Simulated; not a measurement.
Two states of MnCl$_{2}$

```yaml
crystal:
  lattice:
    - [6.02229, 0.00000, 0.00000]
    - [0.00000, 6.02229, 0.00000]
    - [0.00000, 0.00000, 3.95876]
  atoms:
    - { symbol: Mn, position: [0.00000, 0.00000, 0.00000] }
    - { symbol: Mn, position: [0.50000, 0.50000, 0.50000] }
    - { symbol: Cl, position: [0.30400, 0.30400, 0.00000] }
    - { symbol: Cl, position: [0.69600, 0.69600, 0.00000] }
    - { symbol: Cl, position: [0.80400, 0.19600, 0.50000] }
    - { symbol: Cl, position: [0.19600, 0.80400, 0.50000] }
```

Single point with LDA, with U_eff = 2.2 eV on Mn d (all-electron-ortho-atomic projectors). Cutoff 420 eV, PAW datasets, 4×4×6 Γ-centred k mesh, fermi-dirac filling (width 0.1 eV).

State A: Mn1 up, Mn2 down (collinear spin). State B: Mn1 up, Mn2 up (collinear spin).

Q: Which state is lower, and how do they differ?

A: State A is lower by 12.4 meV an atom at zero smearing.

```csv
state,free energy (meV/atom),largest moment in a small sphere (μB),net moment (μB/cell),gap on mesh (eV),pressure (GPa),largest force (eV/Å)
A,0.0,4.44,0.00,3.02,-6.0,0.10
B,12.4,4.47,10.00,2.53,-5.6,0.12
```

Origin: a known structure type with other elements, at an estimated volume, so it need not be a known compound.

Timing: of two timed runs behind this (inputs of 6 atoms), the shorter took 40 s of wall time and the longer 52 s, on one thread (processor not recorded). The program was a development build.
